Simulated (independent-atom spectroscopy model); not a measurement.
## X-ray reflectivity of Fe / Si

Calculated: specular X-ray reflectivity by Parratt recursion with Névot-Croce roughness and Henke factors; no beam divergence or background; θ is the grazing angle of incidence, not 2θ. Photon energy 8047.8 eV; layers from the top.

```
layer  density (g/cm³)  thickness (nm)  roughness of its top (nm)
   Fe             6.82            3.59                       0.49
   Si             2.33       substrate                       0.22
```

```
θ (°)  log₁₀ R
  0.1    -0.04
 0.15    -0.06
  0.2    -0.10
 0.25    -0.46
  0.3    -0.70
 0.35    -0.88
  0.4    -1.04
 0.45    -1.19
  0.5    -1.33
 0.55    -1.47
  0.6    -1.61
 0.65    -1.75
  0.7    -1.89
 0.75    -2.04
  0.8    -2.20
 0.85    -2.36
  0.9    -2.54
 0.95    -2.73
    1    -2.94
 1.05    -3.17
  1.1    -3.44
 1.15    -3.77
  1.2    -4.18
 1.25    -4.76
  1.3    -5.28
 1.35    -4.84
  1.4    -4.47
 1.45    -4.25
  1.5    -4.12
 1.55    -4.04
  1.6    -3.99
 1.65    -3.97
  1.7    -3.97
 1.75    -3.99
  1.8    -4.03
 1.85    -4.08
  1.9    -4.14
 1.95    -4.22
    2    -4.31
 2.05    -4.42
  2.1    -4.54
 2.15    -4.68
  2.2    -4.84
 2.25    -5.01
  2.3    -5.21
 2.35    -5.42
  2.4    -5.63
 2.45    -5.79
  2.5    -5.85
 2.55    -5.81
  2.6    -5.72
 2.65    -5.63
  2.7    -5.56
 2.75    -5.51
  2.8    -5.48
 2.85    -5.46
  2.9    -5.46
 2.95    -5.47
    3    -5.50
 3.05    -5.53
```

The reflectivity stays below one half from 0.25° on. Away from its ends the grid shows 2 minima deeper than 0.02 in log₁₀ R, and log₁₀ R is -5.5 at 3.05°.
